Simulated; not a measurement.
AlMgScO₄:
```
CELL_PARAMETERS angstrom
      3.21307     0.00000     0.00000
     -1.60653     2.78260     0.00000
      0.00000     0.00000    39.00000
ATOMIC_POSITIONS crystal
  O  0.00000 0.00000 0.58152
  Al 0.33333 0.66667 0.43153
  O  0.33333 0.66667 0.47488
  Mg 0.66667 0.33333 0.58075
  O  0.66667 0.33333 0.52658
  Sc 0.00000 0.00000 0.50932
  O  0.00000 0.00000 0.41848
```
Free-standing layer in the xy plane with vacuum along z and no interaction between images.

Relaxed with r²SCAN+D4. Plane-wave PAW r²SCAN+D4 gives a gap of 0.54 eV.

Q: What gap does HSE06 give on the same cell (PAW)?

A: 1.10 eV, 0.56 eV more. The hybrid was solved on a coarser mesh and at special points; its gap is the smallest among all of these.

Cost on shared cores: the r²SCAN+D4 run (SCF on a 12×12×1 mesh, then bands and DOS) about 6 core-minutes (a rough figure), the HSE06 run (SCF on 6×6×1, then a few points) very roughly 13 core-minutes; the tasks are unlike.

Space group P3m1 (InGaZnO4 single slab-type). The layer was typed in or built on a layer type; whether it exists free-standing was not checked. Symmetry was held in the r²SCAN+D4 relaxation; its stability against distortions is not shown here. No spin polarisation was allowed.

Potentials: the later of the program's two PAW sets.
